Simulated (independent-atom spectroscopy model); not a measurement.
## Electron backscattering and penetration of EuBi₂Pd₂

Material: EuBi₂Pd₂, density 10.328 g/cm³ (from a DFT-relaxed cell). Monte Carlo simulation with 6000 electron tracks, free-atom Dirac elastic cross sections and the Joy-Luo stopping power; no straggling, secondaries or channelling.

Input settings:

```yaml
task: "sem"
elements: ["Eu", "Bi", "Pd"]
counts: [1, 2, 2]
density: 10.328   # g/cm^3
beam_energy: [3, 5, 50]   # keV
tilt: 60   # deg
```

Beam tilt 60° from the normal.

```csv
beam (keV),backscatter coefficient,mean exit energy / beam energy,depth holding 99 % of tracks (nm),median deposition depth (nm),radius holding 90 % of exits (nm)
3,0.57,0.77,53,12,30
5,0.59,0.79,110,25,60
50,0.63,0.84,3800,1000,2000
```

Run: 1.3 s of CPU time on 1 thread of Intel(R) Xeon(R) Processor @ 2.60GHz (shared host), peak memory 0.87 GiB.
